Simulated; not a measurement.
Formation energies at 0 K from PBEsol (plane waves, PAW), against the elements in the same set-up, with no fitted corrections:

| phase | ΔH_f (eV/atom) |
|---|---|
| Si3Ge, P-4m2 (Si on 2g, Si on 1a, Ge on 1c) | 0.011 |
| SiGe3, P-4m2 (Si on 1a, Ge on 2g, Ge on 1c) | 0.013 |
| SiGe, R-3m (Si on 6c, Ge on 6c) | 0.012 |

All three ordered cells lie slightly above the elements, so at 0 K none of them is stable against separation into Si and Ge. The k-meshes differ (7×7×5 for Si3Ge and SiGe3, 8×8×8 for SiGe, 9×9×9 for Si, 12×12×12 for Ge), which can shift such small energies by several meV/atom: the order of the three rows means nothing, and the sizes are rough. Mixing entropy is left out here; it is what favours the disordered Si–Ge solid solution at higher temperatures. The full set behind this holds at least three quarters of the ordered compounds of these elements in the selection from the Crystallography Open Database that was checked; others could change the result.

Typed or built starts, not in the databases checked: SiGe, R-3m (Si on 6c, Ge on 6c); Si3Ge, P-4m2 (Si on 2g, Si on 1a, Ge on 1c); SiGe3, P-4m2 (Si on 1a, Ge on 2g, Ge on 1c). All cells were relaxed under the symmetry of their starts (and spin orders); stability against distortions was not tested throughout. Scalar-relativistic: spin–orbit coupling is off unless named, which matters more the heavier the elements.

Potentials: the earlier of the program's two PAW sets. The files were generated under PBE; for other functionals the program regenerates the frozen cores, and for LDA and PBEsol the local potential too.

Formation energies count from the lowest solids of the elements computed at the same level, not from gases.
